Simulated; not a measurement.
## GdThN2

Computed with an electronic-structure code (plane waves, PAW, 420 eV cutoff): PBEsol, scalar-relativistic, collinear spin, 10×10×10 k-mesh, Gaussian smearing of 0.05 eV. The datasets are the program's generated set soft_2.

```xyz
4
Lattice="1.7843 1.0302 5.7901 -1.7843 1.0302 5.7901 0.0000 -2.0603 5.7901" Properties=species:S:1:pos:R:3 pbc="T T T"
Gd    0.0000    0.0000    8.6851
N     0.0000    0.0000   13.0291
N     0.0000    0.0000    4.3411
Th    0.0000    0.0000    0.0000
```

The chain of runs began from a structure of the Materials Project database, expanded in volume; all values here are this work's own. Such entries can be computed or ordered models and not known phases.

Magnetic state: ferromagnetic, site spin moments Gd 6.85 μB.

The cell is relaxed to zero pressure at this level.

The cell has space group R-3m (read at 0.01 Å). In it the stress is -0.01, -0.01, -0.01, 0.00, 0.00, 0.00 GPa and the largest force component 0.005 eV/Å. Each change below starts from this cell, without further relaxation. Stress is in GPa, positive in compression, in the order xx, yy, zz, yz, xz, xy; energies are counted from the cell above and are free energies with the smearing's entropy, which match forces and stress in a metal.

Q: What stress follows from an engineering strain of 1 % in zz, atoms carried along?

A: -1.18, -1.18, -2.85, 0.00, 0.00, 0.00 GPa; the energy changes by 5.7 meV per cell.
```tsv
atom	Fx (eV/Å)	Fy	Fz
Gd1	0.000	0.000	0.000
N2	0.000	0.000	-0.022
N3	0.000	0.000	0.022
Th4	0.000	0.000	0.000
```
The change of the stress over the strain gives a clamped-atom stiffness of about 284 GPa for this component, a secant value that lies under the elastic constant in tension and over it in compression, by several per cent for each per cent of strain.
In a harmonic crystal the energy would rise by V(½Cε² − σ₀ε), with σ₀ the stress of the unstrained cell, = 5.7 meV, which matches.

Without a U the 4f levels of Gd lie too near the Fermi level, so their share of the states there, and what hangs on it, is overstated. No spin–orbit coupling, a notable omission for heavy elements. The run wasn't fully tested for a lower electronic state. Site moments are of spin, integrated over atomic spheres. No antiparallel order was tried.

Time and hardware: of two timed runs behind this (inputs of 4 atoms), the shorter took 12 s of wall time and the longer 35 s, on 4 threads (processor not recorded). Of these: PBEsol single point, 12 s. Launch command of the longer: `dft run input.yaml --threads 4 --pin off --max-ram 4096MiB --backend cpu --events-out ev --progress --plain --runs-dir out`. The program was a development build.
